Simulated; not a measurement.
W₂NO₂:
```
CELL_PARAMETERS angstrom
      2.79968     0.00000     0.00000
     -1.39984     2.42459     0.00000
      0.00000     0.00000    37.00000
ATOMIC_POSITIONS crystal
  O  0.33333 0.66667 0.42545
  W  0.66667 0.33333 0.45981
  N  0.00000 0.00000 0.50547
  W  0.33333 0.66667 0.54141
  O  0.00000 0.00000 0.57455
```
Free-standing layer in the xy plane with vacuum along z and no interaction between images.

Relaxed with r²SCAN+D4.

Q: All from plane-wave PAW r²SCAN+D4, unless another level is named. Give the electronic character.

A: metallic.

Q: What about the work function?

A: 6.03 from the upper, 7.40 eV from the lower vacuum level.

Q: Predict the gap with spin–orbit coupling.

A: none.

Space group P3m1 (M2XT2 MXene (mixed sites)-type). The layer was typed in or built on a layer type; whether it exists free-standing was not checked. Symmetry was held in the r²SCAN+D4 relaxation; its stability against distortions is not shown here. The workflow began spin-polarised and lost its moments. No Hubbard U is applied. Scalar-relativistic: spin–orbit coupling is off unless named, which matters more the heavier the elements.

Potentials: the later of the program's two PAW sets.
